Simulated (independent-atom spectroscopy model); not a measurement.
BaAlGe: electron backscattering and penetration

Material: BaAlGe, density 4.587 g/cm³ (from a DFT-relaxed cell). Simulated by single-scattering Monte Carlo in a thick homogeneous target (6000 tracks per energy, so values carry statistical noise): Dirac partial-wave elastic cross sections of free atoms and continuous slowing down by the Joy-Luo formula, without straggling or secondary electrons. Tracks are followed down to 3 % of the beam energy or 100 eV, whichever is larger.

Input settings:

```yaml
task: "sem"
elements: ["Ba", "Al", "Ge"]
counts: [1, 1, 1]
density: 4.587   # g/cm^3
beam_energy: [2, 15, 50]   # keV
tilt: 70   # deg
```

Beam tilt 70° from the normal.

```
beam (keV)  backscatter coefficient  mean exit energy / beam energy  depth holding 99 % of tracks (nm)  median deposition depth (nm)  radius holding 90 % of exits (nm)
         2                     0.59                            0.76                                 54                            10                                 34
        15                     0.63                            0.83                               1100                           280                                660
        50                     0.64                            0.85                               8300                          2200                               4700
```

Run: 1.4 s of CPU time on 1 thread of Intel(R) Xeon(R) Processor @ 2.60GHz (shared host), peak memory 0.87 GiB.
